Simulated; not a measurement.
MgS (rock salt, Fm-3m), PBEsol (plane waves, PAW): ε∞ = 5.53, cell volume 34.78 Å³. Infrared-active transverse modes:

```csv
ω_TO (cm⁻¹),oscillator strength S_xx (e²/amu)
242.8,0.3859
```

Question: Compute the static dielectric constant.

Answer: Each mode adds (4.921e7/V) S/ω²: 9.26. So ε0 = 14.8.

Question: What LO frequency does the Lyddane–Sachs–Teller relation give?

Answer: ω_LO = ω_TO √(ε0/ε∞) = 397 cm⁻¹.

Symmetry was held in the PBEsol relaxation; phonons on a q-mesh show no instability.

Potentials: the earlier of the program's two PAW sets. The files were generated under PBE; for other functionals the program regenerates the frozen cores, and for LDA and PBEsol the local potential too.
